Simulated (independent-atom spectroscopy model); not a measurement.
## FeAs: calculated X-ray and electron spectroscopy data

Density 7.86 g/cm³ (from a cell in the Crystallography Open Database); formula mass 131 g/mol; mass fractions Fe 42.7 %, As 57.3 %.

**Photoelectron survey.** Simulated survey. Each area is atoms × Dirac-Hartree-Slater cross section × dipole angular factor (unpolarised light) × TPP-2M mean free path, with flat transmission and tabulated elemental binding energies, so there are no chemical shifts. The TPP-2M gap parameter is set to 0, which shortens the paths if the solid is an insulator. At this photon energy non-dipole terms are ignored and TPP-2M is extrapolated. Listed are full shells bound by more than 14 eV, with kinetic energy above 150 eV and area above 1 % of the strongest (a doublet is listed only if both partners pass the cuts on binding and kinetic energy, and then whole if its stronger partner passes 1 %); Auger lines and the 2s levels of N, O and F are left out, and shallow levels are bands in real solids.

Conditions: photon energy 2984.3 eV, 45° between source and analyser.

```tsv
binding energy (eV)	assignment	relative intensity
41.7	As 3d	6.3
52.7	Fe 3p	9.7
91.3	Fe 3s	6.2
141.2	As 3p3/2	17.8
146.2	As 3p1/2	9.5
204.7	As 3s	11.8
706.8	Fe 2p3/2	44.5
719.9	Fe 2p1/2	23.4
844.6	Fe 2s	33.2
1323.6	As 2p3/2	100.0
1359.1	As 2p1/2	52.4
1527.0	As 2s	42.4
```

**X-ray fluorescence.** Simulated primary fluorescence of a thick homogeneous sample (Sherman equation, xraylib cascade cross sections); no secondary enhancement or detector response. Only a fixed set of main lines is modelled (Kα, Kβ; from Sc Lℓ, Lη, Lα, Lβ1-4,6,15, Lγ1-3; from Gd Mα and Mβ, which are rough), and Siegbahn partners within 80 eV are merged at their weighted mean. Lines under 1 keV or 0.3 % are left out.

Conditions: 15 keV photons, incidence 45°, take-off 45° from the surface.

```
energy (keV)  assignment  relative intensity  depth (μm)
       6.400    Fe Kα1,2                23.9         4.7
       7.058    Fe Kβ1,3                 3.7         5.5
      10.532    As Kα1,2               100.0         5.5
      11.724    As Kβ1,3                16.8         6.3
      11.864      As Kβ2                0.63         6.3
```

The depth is the 1/e sampling depth of each line in this geometry.

**Electron-excited X-ray lines.** Line intensities are computed for a thin foil, without absorption or detector efficiency. Only a fixed set of main lines is modelled (Kα, Kβ; from Sc Lℓ, Lη, Lα, Lβ1-4,6,15, Lγ1-3; from Gd Mα and Mβ, which are rough), and Siegbahn partners within 80 eV are merged at their weighted mean. Lines under 0.5 % are left out.

Conditions: 200 keV beam, spectrum up to 20 keV.

| energy (keV) | assignment | relative intensity |
| --- | --- | --- |
| 0.615 | Fe Lℓ | 7.8 |
| 0.628 | Fe Lη | 2.1 |
| 0.704 | Fe Lα1,2 | 73.5 |
| 0.718 | Fe Lβ1 | 21.0 |
| 0.792 | Fe Lβ3,4 | 4.2 |
| 1.120 | As Lℓ | 4.5 |
| 1.155 | As Lη | 1.7 |
| 1.282 | As Lα1,2 | 96.9 |
| 1.317 | As Lβ1 | 41.0 |
| 1.384 | As Lβ3,4 | 5.7 |
| 6.400 | Fe Kα1,2 | 100.0 |
| 7.058 | Fe Kβ1,3 | 13.4 |
| 10.532 | As Kα1,2 | 79.4 |
| 11.724 | As Kβ1,3 | 11.6 |

**Electron mean free paths.** Calculated: TPP-2M for λ, Dirac partial waves of free atoms for elastic scattering, and the effective attenuation length L = λ(1 − 0.738 ω), ω being the single-scattering albedo. The TPP-2M gap parameter is set to 0, which shortens the paths if the solid is an insulator. Both formulas are extrapolated above 2 keV.

TPP-2M valence count per formula unit: 13; free-electron plasmon energy 25.5 eV.

```
energy (eV)  inelastic λ (nm)  elastic (nm)  transport (nm)  albedo  attenuation length (nm)
        100             0.466         0.283           0.682   0.406                    0.326
        768              1.39         0.664            2.99   0.318                     1.07
       1200              1.94         0.852            5.29   0.268                     1.56
       1400              2.19         0.930            6.50   0.252                     1.78
       1900              2.77          1.11            9.92   0.218                     2.33
       2000              2.89          1.14            10.7   0.213                     2.43
       5000              6.06          2.04            41.7   0.127                     5.49
       8000              8.96          2.84            88.0   0.092                     8.35
```
